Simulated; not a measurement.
## MgCdS$_{2}$ (P3m1) at 2 levels of theory

One geometry, relaxed with PBE; plane waves with PAW potentials, scalar-relativistic. No spin polarisation. Gaps are the least over mesh and band path; pressure is positive in compression.

```cif
data_structure
_symmetry_space_group_name_H-M 'P3m1'
_symmetry_Int_Tables_number 156
_cell_length_a 4.1229
_cell_length_b 4.1229
_cell_length_c 6.6734
_cell_angle_alpha 90.000
_cell_angle_beta 90.000
_cell_angle_gamma 120.000
_cell_volume 98.24
loop_
_atom_site_label
_atom_site_type_symbol
_atom_site_symmetry_multiplicity
_atom_site_Wyckoff_symbol
_atom_site_fract_x
_atom_site_fract_y
_atom_site_fract_z
_atom_site_occupancy
Mg1 Mg 1 c 0.66667 0.33333 0.49563 1
Cd1 Cd 1 b 0.33333 0.66667 0.00193 1
S1 S 1 b 0.33333 0.66667 0.38634 1
S2 S 1 c 0.66667 0.33333 0.86610 1
```

```json
{"level": "PBE", "cutoff (eV)": "420", "k mesh": "12×12×4", "gap (eV)": "1.92", "pressure (GPa)": "0.0"}
```

What comes out on the same cell with r2SCAN?

| level | cutoff (eV) | k mesh | gap (eV) | pressure (GPa) |
| --- | --- | --- | --- | --- |
| r2SCAN | 500 | 12×12×4 | 2.42 | -1.2 |

It was reached by relaxing an invented guess, and it needn't be the stable form of this composition.

Wall-clock times with 4 atoms in the input, where recorded: PBE cell relaxation, 17 s; PBE single point, 40 s; r2SCAN single point, 60 s. They ran on one thread of AMD EPYC 9R45 (Zen 5). Each time covers all that its run computed. The hosts were shared, so the times are rough. The program was a development build.
